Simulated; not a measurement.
**Fields on a plane of hypothetical ZrSe2 (fluorite)**

```xyz
3
Lattice="0.0000 3.2538 3.2538 3.2538 0.0000 3.2538 3.2538 3.2538 0.0000" Properties=species:S:1:pos:R:3 pbc="T T T"
Zr     0.0000     0.0000     0.0000
Se     1.6269     1.6269     1.6269
Se     4.8807     4.8807     4.8807
```

The slice is a {100} plane (indices of the conventional cell) through the point (0.750, 0.750, 0.750) (fractional), spanned by u = [100] and v = [0 1 -1] in vectors of this cell: u (4.60 Å) and v (4.60 Å, at 90° to u). It covers one period; positions are fractions (u, v).

Atoms on it: Se at (0.50, 0.50); Se at (0.00, 0.00).

All values below come from PBEsol (plane waves to 420 eV, PAW, scalar-relativistic). k mesh 12×12×12. Near the nuclei the fields are pseudised (PAW); where an atom keeps semicore shells as valence, they peak there. The PAW data are the program's earlier set. ZrSe2 is run without spin polarisation. ZrSe2 was placed on the fluorite prototype; in this space group it isn't among the measured cells at hand, so it is a hypothetical phase, unless it forms under other conditions; the measured ambient cells at hand have space group No. 164. ZrSe2 was relaxed with its symmetry unable to fall.

```
v \ u  0.00  0.12  0.25  0.38  0.50  0.62  0.75  0.88
-----  ----  ----  ----  ----  ----  ----  ----  ----
0.88    0.4  -0.1  -0.6  -1.0  -1.0  -1.0  -0.6  -0.1
0.75   -0.4  -0.6  -0.8  -0.6  -0.4  -0.6  -0.8  -0.6
0.62   -1.0  -1.0  -0.6  -0.1   0.4  -0.1  -0.6  -1.0
0.50   -1.2  -1.0  -0.4   0.4   1.8   0.4  -0.4  -1.0
0.38   -1.0  -1.0  -0.6  -0.1   0.4  -0.1  -0.6  -1.0
0.25   -0.4  -0.6  -0.8  -0.6  -0.4  -0.6  -0.8  -0.6
0.12    0.4  -0.1  -0.6  -1.0  -1.0  -1.0  -0.6  -0.1
0.00    1.8   0.4  -0.4  -1.0  -1.2  -1.0  -0.4   0.4
```

Values: log₁₀ of the valence density in e/Å³. The scale is logarithmic, as a density can span decades between atoms and voids.

| v \ u | 0.00 | 0.09 | 0.19 | 0.28 | 0.38 | 0.47 | 0.56 | 0.66 | 0.75 | 0.84 | 0.94 |
|---|---|---|---|---|---|---|---|---|---|---|---|
| 0.94 | x | x | x | 4.4 | 5.6 | 4.9 | 5.1 | 5.6 | 2.5 | x | x |
| 0.84 | x | x | 1.1 | 6.0 | 6.1 | 5.5 | 5.6 | 6.3 | 5.2 | <-2.0 | x |
| 0.75 | 1.6 | 3.3 | 5.9 | 6.3 | 4.3 | 1.8 | 2.4 | 5.2 | 6.5 | 5.2 | 2.4 |
| 0.66 | 5.4 | 5.9 | 6.3 | 3.7 | x | x | x | <-2.0 | 5.2 | 6.3 | 5.6 |
| 0.56 | 4.8 | 5.3 | 5.4 | <-2.0 | x | x | x | x | 2.5 | 5.6 | 5.1 |
| 0.47 | 4.6 | 5.1 | 5.2 | <-2.0 | x | x | x | x | 1.8 | 5.4 | 4.9 |
| 0.38 | 5.3 | 5.8 | 6.0 | 2.1 | x | x | x | x | 4.3 | 6.1 | 5.5 |
| 0.28 | 4.0 | 5.0 | 6.3 | 5.8 | 2.1 | <-2.0 | <-2.0 | 3.7 | 6.3 | 6.0 | 4.5 |
| 0.19 | x | x | 3.4 | 6.3 | 6.0 | 5.1 | 5.4 | 6.3 | 5.9 | 1.1 | x |
| 0.09 | x | x | x | 5.0 | 5.8 | 5.1 | 5.3 | 5.9 | 3.3 | x | x |
| 0.00 | x | x | x | 4.0 | 5.3 | 4.6 | 4.8 | 5.4 | 1.6 | x | x |

Values: electrostatic potential energy of an electron, from the cell's mean, in eV. Points within 1 Å of a nucleus are blanked (x), as the pseudised field means little there. Values under -2 eV are set to -2. The zero, the cell's mean, hangs on the PAW cores.
